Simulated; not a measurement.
## Structures of Hf$_{2}$O$_{3}$: which is lowest?

Plane-wave DFT with scalar-relativistic PAW potentials, cutoff 420 eV, Γ-centred meshes chosen by cell and gap, Gaussian smearing with energies taken to zero width. Every cell was relaxed (cell and atoms) in a run of its own, within the symmetry of its start. Functional: PBE.

Relaxed structures (starts from databases or built by putting these elements on another compound's sites):
A. P-3m1, 5 atoms in the computed cell, a = 3.788 Å, c = 4.516 Å; sites (symmetry × multiplicity) Hf 3m. × 2, O -3m. × 1 + 3m. × 2; start: built
B. R-3m, 5 atoms in the computed cell, a = 3.285 Å, c = 23.764 Å; sites (symmetry × multiplicity) Hf 3m × 6, O -3m × 3 + 3m × 6; start: built
C. P-3m1, 5 atoms in the computed cell, a = 3.293 Å, c = 7.143 Å; sites (symmetry × multiplicity) Hf 3m. × 2, O -3m. × 1 + 3m. × 2; start: built

Task: Rank them by energy. Could pressure change the order?

Result:
```tsv
structure	group	E − E(lowest) (meV/atom)	V (Å³/atom)	gap on mesh (eV)
A	P-3m1	0.0	11.23	0.00
C	P-3m1	13.8	13.42	0.00
B	R-3m	17.2	14.81	0.00
```

A is lowest, 14 meV/atom under C. The lowest is also the densest of these, so pressure wouldn't bring one of the others in at first order. Other structures may lie lower than all of these, and vibrations aren't counted.

Spin-orbit coupling is left out, which matters for the bands of heavy elements.

Time and hardware: 3 timed runs behind this (PBE cell relaxation; inputs of 5 atoms) took 51 s to 4.2 min of wall time each, on one thread of Arm Neoverse N1 or Intel Xeon 6975P-C (Granite Rapids). Launch command: `dft run input.yaml --threads 1 --pin off --max-ram 2560MiB --backend cpu --events-out ev --progress --plain --runs-dir out`. The hosts were shared, and the program was a development build.
